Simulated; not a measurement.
## K2ReC6: settings compared

Run with:

```bash
dft run input.yaml --threads 1 --pin off --max-ram 2560MiB --backend cpu --events-out ev --progress --plain --runs-dir out
```

input.yaml:

```yaml
crystal:
  lattice:
    - [2.734743, 4.736711, 0.0]
    - [-2.734743, 4.736711, 0.0]
    - [0.0, 0.0, 4.261961]
  atoms:
    - { symbol: Re, position: [0.0, 0.0, 0.0] }
    - { symbol: C, position: [0.3254, 0.8373, 0.2299] }
    - { symbol: C, position: [0.8373, 0.3254, 0.2299] }
    - { symbol: C, position: [0.8373, 0.8373, 0.2299] }
    - { symbol: C, position: [0.1627, 0.1627, 0.7701] }
    - { symbol: C, position: [0.1627, 0.6746, 0.7701] }
    - { symbol: C, position: [0.6746, 0.1627, 0.7701] }
    - { symbol: K, position: [0.3333, 0.3334, 0.2955] }
    - { symbol: K, position: [0.6667, 0.6666, 0.7045] }
  symmetry: { tolerance: 0.0003 }
kpoints:
  mp_grid: { grid: [4, 4, 4], shift: [0, 0, 0] }
magnetization:
  spin_polarized: false
scf:
  occupations: { method: cold, width: 0.2735 }
hamiltonian:
  pseudopotentials: { kind: paw }
  xc: pbesol
basis:
  ecutwfc: 420
output:
  forces: true
  stress: true
  eigenvalues: true
```

Origin of the cell: a known structure type with other elements, at an estimated volume, so it need not be a known compound.

Output of this run (shortened):

```
SCF iter   1: F=—  HF=-15222.876617 eV  Δρ=1.42e-2  dr2=1.68e-1
SCF iter   2: F=—  HF=-15222.837618 eV  S|Δr|=    0.00e0  Δρ=7.52e-3  dr2=5.64e-2
SCF iter   3: F=—  HF=-15222.819713 eV  S|Δr|=    0.00e0  Δρ=1.12e-3  dr2=1.59e-3
SCF iter   4: F=—  HF=-15222.819642 eV  S|Δr|=    0.00e0  Δρ=2.90e-4  dr2=2.01e-4
SCF iter   5: F=—  HF=-15222.819620 eV  S|Δr|=    0.00e0  Δρ=9.25e-5  dr2=1.39e-5
SCF iter   6: F=—  HF=-15222.819637 eV  S|Δr|=    0.00e0  Δρ=2.57e-5  dr2=9.45e-7
SCF iter   7: F=-15222.819637 eV  HF=-15222.819637 eV  S|Δr|=    0.00e0  Δρ=5.12e-6  dr2=3.60e-8
SCF 1 converged in 7 iterations: F = -15222.819637 eV  dr2 = 3.60e-8
SCF converged after 7 iterations
Stability not checked: this state was not tested for a lower state beside it, because cold or Methfessel-Paxton smearing, or corrected tetrahedra, fill the levels in a way that the test cannot read (fill_not_monotonic; […]
Free energy (F): -15222.819637 eV
Harris-Foulkes:  -15222.819637 eV  (|F-HF|=3.30e-9)
Internal energy: -15222.814270 eV  (E = F + TS)
E sigma→0 (E₀):  -15222.817848 eV
Entropy (-TS):   -0.005367 eV (-0.596 meV/atom)
Fermi energy:    9.079977 eV
--- Per-component energies (eV) ---
  E_band       = -335.468526
  E_kinetic    = 1563.749512
  E_local      = -3039.122698  (includes V_loc(G=0)·N_el)
  E_nonlocal   = 249.550053
  E_hartree    = 1055.295859
  E_xc         = -951.387475
  E_vxc        = -982.663336  (∫ρ·V_xc dr)
  E_paw        = -10620.169911  (= ΣΔE_a)
  E_vpaw       = -237.572251  (= ΣTr[D̂ρ^β])
  E_aug_tail   = -0.000059  (compensation charges beyond the density's cutoff)
  E_ewald      = -3481.305186
  E_core_change = 0.575635  (= ΣΔE_core)
  E_smearing   = -0.005367  (= −TS)
  Σ components = -15222.819637   (vs F -15222.819637, Δ=0.00e0)
--- Forces (eV/Å), atoms counted from 1 ---
  atom   1  Re     0.000000    -0.000000     0.000000
[… 3 lines left out …]
  atom   5  C     -0.000000     4.320026    -2.434682
  atom   6  C      3.741252    -2.160013    -2.434682
  atom   7  C     -3.741252    -2.160013    -2.434682
  atom   8  K     -0.000000     0.000000    -0.412045
  atom   9  K      0.000000    -0.000000     0.412045
  max |Σ_I F_I| component: 4.44e-16 eV/Å
--- Stress (GPa, compression-positive) ---
       37.146568      -0.000000       0.000000
       -0.000000      37.146568      -0.000000
        0.000000      -0.000000      27.337767
  P = ⅓ Tr σ = 33.8770 GPa (338.770 kbar)
```

The same input was run again with these changes:

1. `basis.ecutrho_ratio` default → 12; `scf.occupations.width` 0.2735 → default; `scf.occupations.method` cold → tetrahedron
2. `hamiltonian.pseudopotentials` { kind: paw } → { kind: paw, source: jth }
3. `scf.occupations.method` cold → gaussian; `scf.occupations.width` 0.2735 → 0.025
4. `scf.max_iter` default → 2.5

```
 run            end  SCF iterations  P (GPa)  max force component (eV/Å)  moment (μB)  ΔE(σ→0) (meV/atom)
base      converged               7    33.88                       4.320            –                   0
   1      converged               8    33.74                       4.339            –               -0.66
   2  input refused               0        –                           –            –                   –
   3      converged               7    33.64                       4.314            –                0.07
   4  input refused               0        –                           –            –                   –
```

Energies are compared only where functional, datasets, charge and starting cell are the same.

Caveats of the base run: no moments, though an odd count or open d shells may carry them; no spin-orbit coupling, though heavy elements are present; the given cell is far from equilibrium, with atoms too close or a volume far off; the k mesh is coarse if the cell is a metal; wide smearing.

Run 1: forces and stress under tetrahedra may miss the slope of the energy.

The base run took 1.8 s of wall time on 1 CPU thread(s) of a shared host, from the program's own first density.
